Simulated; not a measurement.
**Which starts lead to the lowest Sc4As3 cell?**

Computed with DFT PBE, scalar-relativistic, plane waves, PAW. The screen uses 420 eV, coarse Γ-centred meshes (up to 0.6 Å⁻¹ on the start cell), Gaussian smearing of 0.2 eV, tolerances of 0.08 eV/Å and 0.8 GPa and 16 steps at most, with the symmetry of each start kept. No spin polarisation. Energies are free energies per atom, good to about 0.1 eV/atom between metallic cells, end volumes are rough, and groups of ends are read at 0.1 Å.

The candidates are structure types from databases with the species swapped, cells proposed by chemical analogy and random cells on Wyckoff sites, with guessed sizes.

```tsv
#	made from	sites	V start (Å³/atom)
1	random sites (P6/mmm)	Sc 3f, 1a; As 3g	24.5
2	Ge3As4 cell (P-43m)	Sc 4e; As 3d	22.1
3	W3N4 cell (Pm-3m)	Sc 1b, 3d; As 3c	16.8
4	random sites (R-3m)	Sc 9d, 3a; As 6c, 3b	24.6
5	random sites (P-62m)	Sc 3f, 1a; As 3g	20.8
6	Nb4N3 cell (I4/mmm)	Sc 4c, 4e; As 4d, 2a	18.6
7	random sites (R3m)	Sc 9b, 3a; As 9b	21.4
8	proposed by analogy (Pm-3m)	Sc 1a, 3c; As 3d	20.7
9	random sites (P4mm)	Sc 1b, 1a, 1b, 1a; As 2c, 1a	25.7
10	random sites (I4/mmm)	Sc 4e, 4d; As 2a, 4c	22.3
11	Zr3S4 cell (Cmmm)	Sc 4h, 4i; As 4f, 2a	19.7
12	random sites (P3m1)	Sc 1c, 3d; As 3d	25.1
13	random sites (P6/mmm)	Sc 2d, 2c; As 2e, 1b	20.7
14	random sites (R-3m)	Sc 3b, 9e; As 6c, 3a	25.5
15	proposed by analogy (I-43d)	Sc 16c; As 12a	19.8
16	Nb3S4 cell (P-3m1)	Sc 2d, 2d; As 2c, 1b	18.1
17	proposed by analogy (P-3m1)	Sc 2d, 2d; As 2c, 1a	19.8
18	random sites (I4/mmm)	Sc 8j; As 2b, 4e	24.0
19	Hf4Al3 cell (P6/mmm)	Sc 2e, 2d; As 3f	22.0
20	random sites (Im-3m)	Sc 8c; As 6b	22.3
21	Hf4N3 cell (I4/mmm)	Sc 4e, 4c; As 4d, 2b	17.4
22	random sites (Pm-3m)	Sc 3c, 1a; As 3d	25.4
23	random sites (F-43m)	Sc 16e; As 4d, 4a, 4b	19.8
24	proposed by analogy (R-3m)	Sc 6c, 6c; As 6c, 3a	19.8
25	random sites (Pm-3m)	Sc 3d, 1a; As 3c	24.0
26	proposed by analogy (I4/mmm)	Sc 4e, 4c; As 2b, 4d	20.3
27	random sites (P6/mmm)	Sc 3g, 1a; As 2e, 1b	24.9
```

**Question.** Which candidates end lowest after the short relaxation, and how do the others rank?

**Answer.** The lowest end has space group I-43d (No. 220) and 19.5 Å³/atom; only candidate 15 reaches it. The lowest start before relaxing, candidate 15, is that one. 1 other end lies within 0.1 eV/atom of it, so the top isn't resolved yet.

```csv
#,E start (eV/atom),E end (eV/atom),end group,V end (Å³/atom),finished,same end as
15,0.01,0.00,I-43d,19.5,yes,-
11,0.20,0.10,Cmmm,22.5,yes,-
26,0.17,0.10,I4/mmm,22.6,yes,-
6,0.32,0.11,I4/mmm,22.5,yes,26
21,0.55,0.11,I4/mmm,22.4,yes,26
24,0.28,0.11,R-3m,22.3,yes,-
7,2.85,0.12,Pm-3m,22.5,yes,-
3,0.66,0.12,Pm-3m,22.4,yes,7
8,0.16,0.12,Pm-3m,22.6,yes,7
22,0.19,0.12,Pm-3m,22.6,yes,7
17,0.50,0.28,P-3m1,22.8,yes,-
16,0.75,0.28,P-3m1,22.7,yes,17
5,1.75,0.37,P-62m,21.5,yes,-
12,4.69,0.39,P-6m2,23.8,yes,-
20,0.44,0.41,Im-3m,20.9,yes,-
2,0.94,0.66,P-43m,27.9,yes,-
9,1.09,0.70,P4mm,26.3,yes,-
19,0.77,0.70,P6/mmm,19.7,yes,-
14,1.01,0.90,R-3m,24.2,yes,-
25,1.19,1.19,Pm-3m,24.0,yes,-
10,1.68,1.19,I4/mmm,22.9,yes,-
13,1.47,1.19,P6/mmm,23.3,yes,-
1,2.16,1.31,P6/mmm,25.1,yes,-
4,4.12,1.46,R-3m,31.8,yes,-
27,4.34,1.79,P6/mmm,40.2,yes,-
18,7.54,1.81,I4/mmm,30.9,yes,-
23,2.95,1.91,F-43m,31.6,yes,-
```

Energies count from the lowest end; groups are read at 0.1 Å. Ends are matched loosely, so a merged end can be a slightly distorted copy, and ends listed apart can be strained forms of one structure. Some structure types and database cells were kept out of the candidates from the start, so a known form may be missing.

Run times: 27 of the runs behind this (PBE cell relaxation; inputs of 7 to 14 atoms) needed 4.3 to 87 s of wall time each (median 26 s), on one thread of Intel Xeon 6975P-C (Granite Rapids). Launch command: `dft run input.yaml --threads 1 --pin off --max-ram 2560MiB --backend cpu --events-out ev --progress --plain --runs-dir out`. The hosts were shared, and the program was a development build.
